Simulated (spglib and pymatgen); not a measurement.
Space group P4/nmm, origin choice 1 (No. 129); a = 3.7614 Å, b = 3.7614 Å, c = 10.1263 Å, α = 90.00°, β = 90.00°, γ = 90.00°

```tsv
atom	site	symmetry	x	y	z
Zr	2c	4mm	0.5000	0.0000	0.2133
Ge	2a	-4m2	0.0000	0.0000	0.0000
Te	2c	4mm	0.0000	0.5000	0.3434
```

In a 2×2×2 supercell of the conventional cell, repeated periodically, the Ge atom at (0.0000, 0.0000, 0.0000) of the first cell is removed; no atom relaxes.

Problem. Give the symmetry of the changed crystal and its independent sites.

Solution. Tetragonal, point group -42m (order 8, from 16), Pearson symbol tP47. (No energy is implied.) Sites in one of the equivalent settings:

Space group P-4m2 (No. 115); a = b = 7.523 Å, c = 20.253 Å, α = β = γ = 90.00°

```tsv
atom	site	symmetry	x	y	z
Zr	4j	.m.	0.2500	0.0000	0.1067
Zr	4j	.m.	0.0000	0.2500	0.3933
Zr	4k	.m.	0.2500	0.5000	0.1067
Zr	4k	.m.	0.5000	0.2500	0.3933
Ge	1d	-4m2	0.0000	0.0000	0.5000
Ge	2g	2mm.	0.0000	0.5000	0.0000
Ge	2g	2mm.	0.0000	0.5000	0.5000
Ge	1b	-4m2	0.5000	0.5000	0.0000
Ge	1c	-4m2	0.5000	0.5000	0.5000
Ge	4h	..2	0.2500	0.2500	0.0000
Ge	4i	..2	0.2500	0.2500	0.5000
Te	4j	.m.	0.2500	0.0000	0.3283
Te	4j	.m.	0.0000	0.2500	0.1717
Te	4k	.m.	0.2500	0.5000	0.3283
Te	4k	.m.	0.5000	0.2500	0.1717
```

The structure is the DFT-relaxed one (GGA, GGA+U or r2SCAN) of Materials Project entry mp-3208. (spglib and pymatgen; tolerance 0.01 Å.)
